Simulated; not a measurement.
Ti2FHN:
```
CELL_PARAMETERS angstrom
      3.00506     0.00000     0.00000
     -1.50253     2.60246     0.00000
      0.00000     0.00000    35.00000
ATOMIC_POSITIONS crystal
  H  0.00000 0.00000 0.43684
  Ti 0.33333 0.66667 0.46519
  N  0.66667 0.33333 0.49700
  Ti 0.00000 0.00000 0.52775
  F  0.33333 0.66667 0.56316
```
The layer is periodic in x and y and isolated along z. Its two faces have different work functions; the one tabulated is that of the F side.

In-plane strain on the r²SCAN+D4-relaxed layer, atoms relaxed; plane-wave PAW r²SCAN+D4. Strained cells keep their symmetry and size, so buckling under compression is not allowed; words on stability below refer to the unstrained layer.

| strain x / y (%) | ΔE (meV/atom) | tension xx (N/m) | tension yy (N/m) | thickness (Å) | work function (eV) |
|---|---|---|---|---|---|
| -4 / -4 | 33.7 | -9.75 | -9.75 | 4.62 | 4.37 |
| -2 / -2 | ___ | ___ | ___ | ___ | ___ |
| -1 / 0 | ___ | ___ | ___ | ___ | ___ |
| 0 / 0 | 0.0 | 0.00 | 0.00 | 4.42 | 4.22 |
| 1 / 0 | 0.7 | 1.39 | -0.04 | 4.39 | 4.21 |
| 2 / 2 | 5.8 | 3.39 | 3.39 | 4.32 | 4.24 |
| 4 / 4 | 27.8 | 7.45 | 7.45 | 4.25 | 4.30 |

Q: Complete the blanks.

A: 
- -1 / 0, ΔE (meV/atom): 0.8
- -1 / 0, tension xx (N/m): -1.59
- -1 / 0, tension yy (N/m): -0.09
- -1 / 0, thickness (Å): 4.45
- -1 / 0, work function (eV): 4.23
- -2 / -2, ΔE (meV/atom): 7.5
- -2 / -2, tension xx (N/m): -4.24
- -2 / -2, tension yy (N/m): -4.24
- -2 / -2, thickness (Å): 4.52
- -2 / -2, work function (eV): 4.27

Space group P3m1 (Janus MXene-type). The layer was typed in or built on a layer type; whether it exists free-standing was not checked. Symmetry was held in the r²SCAN+D4 relaxation; its stability against distortions is not shown here. The workflow began spin-polarised and lost its moments.

Potentials: the later of the program's two PAW sets.
